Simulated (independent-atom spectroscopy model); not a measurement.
# Electron backscattering and penetration of MnAlGe

Material: MnAlGe, density 5.645 g/cm³ (from a cell in the Crystallography Open Database). Monte Carlo simulation with 6000 electron tracks, free-atom Dirac elastic cross sections and the Joy-Luo stopping power; no straggling, secondaries or channelling.

Beam tilt 0° from the normal.

| beam (keV) | backscatter coefficient | mean exit energy / beam energy | depth holding 99 % of tracks (nm) | median deposition depth (nm) | radius holding 90 % of exits (nm) |
| --- | --- | --- | --- | --- | --- |
| 5 | 0.29 | 0.68 | 170 | 53 | 91 |
| 7 | 0.27 | 0.67 | 290 | 93 | 160 |
| 30 | 0.28 | 0.67 | 3300 | 1100 | 1900 |

Run: 1.6 s of CPU time on 1 thread of Intel(R) Xeon(R) Processor @ 2.60GHz (shared host), peak memory 0.87 GiB.
